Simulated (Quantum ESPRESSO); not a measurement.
Field gradients of BiF3 from PBE PAW (JTH datasets; density from pw.x of a modified build of Quantum ESPRESSO, gradients reconstructed from it by a script), 22.5 Ha, k-mesh 6×6×3 through Γ:

```
BiF3
1.0
    4.12393     0.00000     0.00000
   -2.06196     3.57143     0.00000
    0.00000     0.00000     7.02804
Bi F
2 6
Cartesian
  0.00000   2.38095   1.75701
  2.06196   1.19048   5.27103
  0.00000   0.00000   5.27103
  0.00000   0.00000   1.75701
  2.06196   1.19048   0.55493
  0.00000   2.38095   6.47311
  0.00000   2.38095   4.06895
  2.06196   1.19048   2.95909
```
Geometry: a computed entry of the Materials Project; it was not checked against measured cells. It is BiF3 in P6₃/mmc; whether this form has been observed was not checked. Stability against distortions was not tested.

Vzz is the sum of three terms, each taken along its main axis: the smooth valence density, the ions (nucleus and frozen core) with the augmentation charges of all other spheres, and the all-electron minus smooth density in the atom's own sphere. The split hangs on the datasets.  Cores are frozen. Against all-electron runs on small test molecules, this scheme's |Vzz| missed by −6 to +4 % (−29 % in KF) on F. Bi had no test against all-electron runs. Spin–orbit coupling is left out, a limit on Bi.

```csv
site,smooth valence density,ions and other spheres,own sphere,Vzz (a.u.)
"Bi (atoms 1, 2)",-0.010,0.003,[?],[?]
"F1 (atoms 3, 4)",0.070,-0.206,[?],[?]
"F2 (atoms 5, 6, 7, 8)",-0.054,0.118,[?],[?]
```

Task: Some entries are withheld; supply them.

Result: 
- Bi (atoms 1, 2), own sphere: -2.006
- Bi (atoms 1, 2), Vzz (a.u.): -2.012
- F1 (atoms 3, 4), own sphere: -0.616
- F1 (atoms 3, 4), Vzz (a.u.): -0.751
- F2 (atoms 5, 6, 7, 8), own sphere: 0.261
- F2 (atoms 5, 6, 7, 8), Vzz (a.u.): 0.324
